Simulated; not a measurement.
## InPd2 and its competing phases

Method: DFT PBE, scalar-relativistic, plane waves, PAW. Settings: cutoff 420 eV, Γ-centred meshes spaced at most about 0.3 Å⁻¹, and about 0.25 Å⁻¹ or finer for metals (2π included), Gaussian smearing. No spin polarisation.

Energies over the elements count from the elements' standard structures at the same level, with no fitted energy shifts.

Temperature and zero-point effects are left out.

The competitors are the elements and 6 reference phases of this chemical system (from databases or known types: In3Pd2, In3Pd5, In7Pd3, InPd, InPd2, InPd3), relaxed at the same level; other known phases may be missing.

The candidate was reached from: HgF2 type (Fm-3m).

```cif
data_structure
_symmetry_space_group_name_H-M 'P 1'
_symmetry_Int_Tables_number 1
_cell_length_a 4.3872
_cell_length_b 4.3872
_cell_length_c 4.3872
_cell_angle_alpha 60.000
_cell_angle_beta 60.000
_cell_angle_gamma 60.000
_cell_volume 59.71
loop_
_atom_site_label
_atom_site_type_symbol
_atom_site_fract_x
_atom_site_fract_y
_atom_site_fract_z
_atom_site_occupancy
In1 In 0.00000 0.00000 0.00000 1
Pd1 Pd 0.25000 0.25000 0.25000 1
Pd2 Pd 0.75000 0.75000 0.75000 1
```

Task: Is it stable, and against what?

Result: Not the lowest form: another structure of the same formula lies lower. Its formation energy is -0.264 eV/atom. The lowest competing phase at this composition is this:

```tsv
phase	space group	source	share of atoms	ΔE_f (eV/atom)
InPd2	Pnma (No. 62)	Materials Project	1.0000	-0.506
```

The candidate lies 0.24 eV/atom above this phase. The candidate matches no cell in the subsets of the Crystallography Open Database and the Materials Project at hand. The margin is far too high for a likely synthesis. It has the fluorite type.
